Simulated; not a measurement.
**BaCd2As2 (P-3m1) under strain**

A 5-atom cell of BaCd2As2 (P-3m1) from a materials database, relaxed with r2SCAN in a PAW code. It is trigonal, P-3m1 (No. 164); a = 4.549 Å, c = 7.734 Å in the conventional setting, 27.72 Å³ an atom. Around Ba lie 6 As at 3.33 Å; around Cd lie 4 As at 2.75–2.82 Å; around As lie 4 Cd at 2.75–2.82 Å and 3 Ba at 3.33 Å.

The axes x, y and z are those of this cell:
```yaml
crystal:
  lattice:
    - [4.54866, 0.00000, 0.00000]
    - [-2.27433, 3.93925, 0.00000]
    - [0.00000, 0.00000, 7.73378]
  atoms:
    - { symbol: Ba, position: [0.00000, 0.00000, 0.00000] }
    - { symbol: Cd, position: [0.66667, 0.33333, 0.37089] }
    - { symbol: Cd, position: [0.33333, 0.66667, 0.62911] }
    - { symbol: As, position: [0.66667, 0.33333, 0.73576] }
    - { symbol: As, position: [0.33333, 0.66667, 0.26424] }
```

Unstrained: With r2SCAN the valence top lies at Γ and the conduction bottom at A, 0.715 eV higher; the smallest vertical gap, at Γ, is 0.718 eV. Least and direct gap differ so little that the kind isn't settled. A second conduction valley, at Γ, lies only 3 meV higher, so their order isn't settled. The HSE06 gap is direct at Γ: 0.917 eV. Meshes: r2SCAN 6×6×4, HSE06 6×6×2. Strains are changes of length per length. After each strain the atoms were relaxed again with r2SCAN within the symmetry that the strain leaves, so tilts or polar shifts that break it weren't tested; points keep the names that they have in the unstrained zone. Calculated for a static, non-magnetic cell.

Changes of the least gap in eV (an overlap counts as a negative gap):
```
                           strain  volume change (%)  space group  r2SCAN   HSE06  energy rise, r2SCAN (meV/atom)
         uniaxial -5.56 % along z               -5.6        P-3m1  -0.072  +0.033                            24.9
          uniaxial +0.3 % along y               +0.3         C2/m  -0.019  -0.016                             0.1
isotropic +0.93 % on every length               +2.8        P-3m1  -0.089  -0.102                             3.4
```

Uniaxial -5.56 % along z, other directions held. HSE06: the gap goes from 0.917 to 0.950 eV (+0.033 eV); it turns from direct (Γ) to indirect (Γ → Γ–A (0.59)); with r2SCAN the top three valence levels at Γ, grouped 2+1 from the top over 115 meV, become 1+2 over 19 meV. Stress change with r2SCAN, compression positive: xx +2.00, yy +2.00, zz +5.33 GPa.

Uniaxial +0.3 % along y, other directions held. HSE06: the gap goes from 0.917 to 0.901 eV (-0.016 eV); with r2SCAN the top three valence levels at Γ, grouped 2+1 from the top over 115 meV, become 1+1+1 over 114 meV. Stress change with r2SCAN, compression positive: xx -0.09, yy -0.29, zz -0.10 GPa.

Isotropic +0.93 % on every length. r2SCAN: the gap goes from 0.715 to 0.626 eV (-0.089 eV); the edges move from Γ → A to Γ; least and direct gap lie within 0.04 eV, so its kind isn't settled. HSE06: the gap goes from 0.917 to 0.815 eV (-0.102 eV); with r2SCAN the top three valence levels at Γ, grouped 2+1 from the top over 115 meV, become 2+1 over 93 meV. Stress change with r2SCAN, compression positive: xx -1.34, yy -1.34, zz -1.27 GPa. For HSE06, dE_g/d ln V = -3.7 eV over this step.

The runs are scalar-relativistic, without spin-orbit coupling.

Where an edge lies off the special points, it is a point of the mesh or the k point where a search put PBE's edge or least direct gap, reused for the other functionals, whose own edges may lie a little apart.

The meshes of the hybrids are coarse, so their gaps aren't converged to the digits shown.

The splittings at Γ are without spin-orbit coupling, which regroups them where it is of like size or larger.

Wall times with 5 atoms in the input: r2SCAN single point (4 runs), 11 to 20 s each; HSE06 single point (4 runs), 3.2 to 4.5 min each. They ran on 4 threads of Arm Neoverse N1. Launch command: `dft run input.yaml --threads 4 --pin off --max-ram 4608MiB --backend cpu --events-out ev --progress --plain --runs-dir out`. Each time covers all that its run computed. The hosts were shared, and the program was a development build.
